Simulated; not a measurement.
Q: Each is relaxed and computed with PBE (plane waves, PAW). Which is the only metal?
A) LiCl, rock salt
B) BN, rock salt
C) YSi, rock salt
D) GaN, rock salt

A: C, YSi, rock salt. YSi: metal; BN: gap 1.13 eV (indirect); GaN: gap 0.41 eV (indirect); LiCl: gap 6.26 eV. Constructed cells (a structure type filled with these elements, in neither database checked): YSi, rock salt; BN, rock salt. Not the usual ambient phase: BN, rock salt; GaN, rock salt. Unstable at this level: BN, rock salt. All cells were relaxed under the symmetry of their starts (and spin orders); stability against distortions was not tested throughout. Rows with no word on spin ran without spin polarisation. Spin–orbit coupling is left out wherever it is not named.

Potentials: the later of the program's two PAW sets.
